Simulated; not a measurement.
Ti$_{3}$O:
```yaml
crystal:
  lattice:
    - [5.13364, 0.00000, 0.00000]
    - [-2.56682, 4.44587, 0.00000]
    - [0.00000, 0.00000, 9.46745]
  atoms:
    - { symbol: Ti, position: [0.67261, 0.00653, 0.38264] }
    - { symbol: Ti, position: [0.32739, 0.99347, 0.61736] }
    - { symbol: Ti, position: [0.99347, 0.66608, 0.38264] }
    - { symbol: Ti, position: [0.00653, 0.33392, 0.61736] }
    - { symbol: Ti, position: [0.33392, 0.32739, 0.38264] }
    - { symbol: Ti, position: [0.66608, 0.67261, 0.61736] }
    - { symbol: Ti, position: [0.99347, 0.32739, 0.11736] }
    - { symbol: Ti, position: [0.00653, 0.67261, 0.88264] }
    - { symbol: Ti, position: [0.33392, 0.00653, 0.11736] }
    - { symbol: Ti, position: [0.66608, 0.99347, 0.88264] }
    - { symbol: Ti, position: [0.67261, 0.66608, 0.11736] }
    - { symbol: Ti, position: [0.32739, 0.33392, 0.88264] }
    - { symbol: O, position: [0.33333, 0.66667, 0.75000] }
    - { symbol: O, position: [0.66667, 0.33333, 0.25000] }
    - { symbol: O, position: [0.00000, 0.00000, 0.75000] }
    - { symbol: O, position: [0.00000, 0.00000, 0.25000] }
```

Relaxed with r²SCAN. Special points in fractions of this cell's reciprocal vectors: Γ (0.000, 0.000, 0.000); M (0.500, 0.000, 0.000); K (0.333, 0.333, 0.000); A (0.000, 0.000, 0.500); L (0.500, 0.000, 0.500); H (0.333, 0.333, 0.500); H2 (0.333, 0.333, -0.500).

Question: List the band energies nearest the Fermi level at these points for r²SCAN (plane waves, PAW).

Answer: In eV from the Fermi level; about four levels below and three above (degenerate sets whole), none deeper than 8.9 eV; points with the same levels are listed once.

```
k                                below                above
-  -----------------------------------  -------------------
Γ        -0.75 -0.75 -0.60 -0.16 -0.16  0.03 0.03 0.47 0.47
M              -0.69 -0.66 -0.64 -0.01       0.45 0.62 0.76
K        -0.82 -0.82 -0.70 -0.69 -0.69       0.09 0.37 0.37
A  -0.98 -0.98 -0.98 -0.98 -0.75 -0.75  0.01 0.01 0.01 0.01
L              -0.77 -0.77 -0.22 -0.22  0.30 0.30 0.62 0.62
H              -0.65 -0.65 -0.53 -0.53       0.21 0.34 0.34
```

Space group P-31c. The workflow started from a Materials Project entry (that database holds measured and hypothetical structures alike); the Crystallography Open Database files this formula in space group No. 163, but the cells were not matched. Its standing as an ambient phase is unchecked. Symmetry was held in the r²SCAN relaxation; its stability against distortions is not shown here. No spin polarisation was allowed. Without spin polarisation and U, an open-shell compound can come out a false metal.

Potentials: the earlier of the program's two PAW sets. The files were generated under PBE; for other functionals the program regenerates the frozen cores, and for LDA and PBEsol the local potential too.
